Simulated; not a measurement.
A starting guess for Zn$_{3}$GaNO$_{3}$:

```xyz
8
Lattice="3.2348 0.0000 0.0000 -1.6174 2.8014 0.0000 0.0000 0.0000 10.4027" Properties=species:S:1:pos:R:3 pbc="T T T"
Ga     0.0000     1.8676     0.0000
N      0.0000     1.8676     1.9562
Zn     1.6174     0.9338     2.5739
O      1.6174     0.9338     4.5572
Zn     0.0000     1.8676     5.1835
O      0.0000     1.8676     7.1668
Zn     1.6174     0.9338     7.7931
O      1.6174     0.9338     9.7764
```

Question: What pressure and largest force component does PBEsol (plane waves, PAW) find here?

Answer: 0.8 GPa and 3.14 eV/Å.

Question: Cell and atoms are relaxed under the start's symmetry. What changes?

Answer: The volume grows by 0.8 % and the energy changes by -43 meV/atom; space group P3m1. Structure at the end of this first relaxation, on a coarse k-mesh:
```xyz
8
Lattice="3.2523 0.0000 0.0000 -1.6262 2.8166 0.0000 0.0000 0.0000 10.3749" Properties=species:S:1:pos:R:3 pbc="T T T"
Ga     0.0000     1.8777     0.1305
N      0.0000     1.8777     1.9577
Zn     1.6262     0.9389     2.5508
O      1.6262     0.9389     4.6104
Zn     0.0000     1.8777     5.1039
O      0.0000     1.8777     7.1686
Zn     1.6262     0.9389     7.6442
O      1.6262     0.9389     9.7365
```

The start of the workflow was typed in or built on a structure type; neither database checked (COD, Materials Project) lists it. Whether it is the stable phase at ambient conditions was not checked. The PBEsol relaxation kept the symmetry of its start; its stability against distortions is not shown here.

Potentials: the earlier of the program's two PAW sets. The files were generated under PBE; for other functionals the program regenerates the frozen cores, and for LDA and PBEsol the local potential too.
